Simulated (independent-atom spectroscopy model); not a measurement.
**Pr₂Co₁₂P₇: ion backscattering**

Material: Pr₂Co₁₂P₇, density 7.722 g/cm³ (from a DFT-relaxed cell). Calculated for a thin film: kinematic factor at the mean atomic weight, Rutherford cross section in the laboratory frame with L'Ecuyer screening, area = atoms × cross section. Energy loss, isotope splitting and nuclear resonances are left out, resolution is ideal, and atoms about as light as the ion give no peak.

Input settings:

```yaml
task: "rbs"
elements: ["Pr", "Co", "P"]
counts: [2, 12, 7]
density: 7.722   # g/cm^3
ion: "He"
ion_energy: 2.0   # MeV
scattering_angle: 120   # deg
```

Conditions: 2 MeV ⁴He ions, scattering angle 120°.

| energy (keV) | assignment | relative intensity | kinematic factor | cross section (b/sr) |
| --- | --- | --- | --- | --- |
| 1354 | P | 17.8 | 0.6770 | 0.508 |
| 1631 | Co | 100.0 | 0.8154 | 1.66 |
| 1837 | Pr | 79.3 | 0.9183 | 7.92 |
